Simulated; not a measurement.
The relaxed structure here is a generated cell of ZnCu2SnS4: the first start was made by a random draw of sites in a space group, and the end was not matched to a known phase here, so it may be hypothetical. Known forms of ZnCu2SnS4 include space group No. 82.

The end point of a relaxation of ZnCu$_{2}$SnS$_{4}$. Space group I-4m2 (No. 119). Computed with r2SCAN (plane waves to 500 eV, PAW, scalar-relativistic).

Space group I-4m2 (No. 119); a = 5.254 Å, b = 5.254 Å, c = 10.278 Å, α = 90.00°, β = 90.00°, γ = 90.00°

```
atom  site  symmetry       x       y       z
----  ----  --------  ------  ------  ------
Cu      4f      2mm.  0.5000  0.0000  0.0178
S       2b      -4m2  0.0000  0.0000  0.5000
S       4e      2mm.  0.0000  0.0000  0.2181
S       2d      -4m2  0.5000  0.0000  0.2500
Sn      2c      -4m2  0.0000  0.5000  0.2500
Zn      2a      -4m2  0.0000  0.0000  0.0000
```
(The calculation used a cell of 8 atoms; values per cell refer to that cell.)

| Quantity | Value |
|---|---|
| Volume per atom | 17.73 Å³ |
| Band gap | no gap (metallic) |
| Density of states at the Fermi level | about 0.47 states/eV/atom (0.05 eV Fermi–Dirac broadening, 13×13×13 k-mesh) |
| Shortest distances | S–Zn 2.24 Å; Cu–S 2.39 Å; Cu–Zn 2.63 Å; S–S 2.65 Å |
| k-mesh | 13×13×13 |

Band energies at high-symmetry points (eV from the Fermi level; labels of this space group; no spin-orbit coupling), from −5 eV up to 4.9 eV:

| point | energies |
|---|---|
| Γ | -4.65 -4.65 -4.57 -3.53 -3.53 -2.89 -2.68 -2.68 -2.63 -2.58 -2.58 -2.49 -2.35 -2.22 -1.76 -0.49 -0.06 1.03 1.64 1.64 2.88 2.88 4.16 |
| X | -4.54 -4.33 -3.55 -3.24 -3.18 -3.14 -3.11 -2.69 -2.61 -2.56 -2.51 -2.22 -2.04 -2.02 -1.90 -1.82 -1.69 -0.28 1.05 1.16 1.54 2.18 2.39 2.50 4.86 |
| P | -4.35 -4.21 -3.58 -3.33 -3.24 -3.20 -3.15 -3.01 -2.59 -2.55 -2.53 -2.25 -2.23 -1.95 -1.83 -1.69 -1.38 -0.80 1.18 1.29 1.74 2.04 2.84 3.12 3.19 |
| N | -4.15 -4.09 -3.45 -3.39 -3.19 -3.02 -2.89 -2.79 -2.71 -2.57 -2.36 -2.30 -2.08 -1.96 -1.81 -1.16 -0.16 0.44 1.06 2.57 2.59 2.94 3.29 |
| M | -4.52 -4.52 -4.41 -4.16 -3.03 -3.03 -2.88 -2.77 -2.77 -2.60 -2.49 -2.43 -2.39 -2.39 -2.14 -1.98 -1.10 -0.22 1.51 1.51 1.73 2.16 2.69 2.69 4.39 |
| S | -4.65 -4.38 -3.70 -3.37 -3.03 -2.78 -2.76 -2.69 -2.62 -2.53 -2.45 -2.21 -2.12 -1.85 -1.04 -0.84 -0.75 -0.24 1.16 1.86 2.54 2.90 3.91 |
| S0 | -4.65 -4.38 -3.70 -3.37 -3.03 -2.78 -2.76 -2.69 -2.62 -2.53 -2.45 -2.21 -2.12 -1.85 -1.04 -0.84 -0.75 -0.24 1.16 1.86 2.54 2.90 3.91 |
| R | -4.56 -4.50 -4.01 -3.82 -3.57 -3.07 -2.93 -2.72 -2.70 -2.61 -2.57 -2.45 -2.43 -2.03 -1.85 -0.78 -0.69 -0.43 0.03 0.91 1.41 2.14 2.90 3.61 4.40 |

No spin polarisation in the result.

The run could not lower the symmetry of its start; a shaken copy of this end point relaxes with r2SCAN to P1 (No. 1), 0.60 eV/atom lower.
